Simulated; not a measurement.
### Question
Rb2Te (anti-fluorite, Fm-3m) is relaxed with PBE (plane waves, PAW). What lattice parameters of the conventional cell result?

### Answer
a = 8.602 Å.

### Question
Is it a metal or does it have a gap at this level?

### Answer
A gap of 1.89 eV, indirect.

The workflow started from a Materials Project entry (that database holds measured and hypothetical structures alike); the Crystallography Open Database copy checked does not list it. Its standing as an ambient phase is unchecked. The cell was relaxed with PBE under the symmetry of its start; its stability against distortions is not shown here. Spin–orbit coupling is left out wherever it is not named.

Potentials: the later of the program's two PAW sets.
